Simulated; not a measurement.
Here is the system:

AlP:
```
AlP
1.0
    3.82111     0.00000     0.00000
   -1.91056     3.30918     0.00000
    0.00000     0.00000     8.63307
Al P
3 3
Direct
  0.00000   0.49982   0.66667
  0.50018   0.50018   0.00000
  0.49982   0.00000   0.33333
  0.00000   0.49988   0.16667
  0.50012   0.50012   0.50000
  0.49988   0.00000   0.83333
```

This is the PBEsol-relaxed structure.

All from plane-wave PAW PBEsol, unless another level is named. Estimate the static dielectric constant ε0 (ions relaxed, cell fixed).

21.7 (xx = yy), 18.0 (zz).

And the Born charges (a third of the trace)?

Al +2.70, P -2.70 e.

And the electronic dielectric constant ε∞ (DFPT)?

12.6 (xx = yy), 14.0 (zz).

Space group P6_422. The start of the workflow was typed in or built on a structure type; neither database checked (COD, Materials Project) lists it. It is not the phase usual at ambient conditions (space group No. 216). Symmetry was held in the PBEsol relaxation; of distortions, only those at the zone centre were tested.

Potentials: the later of the program's two PAW sets.
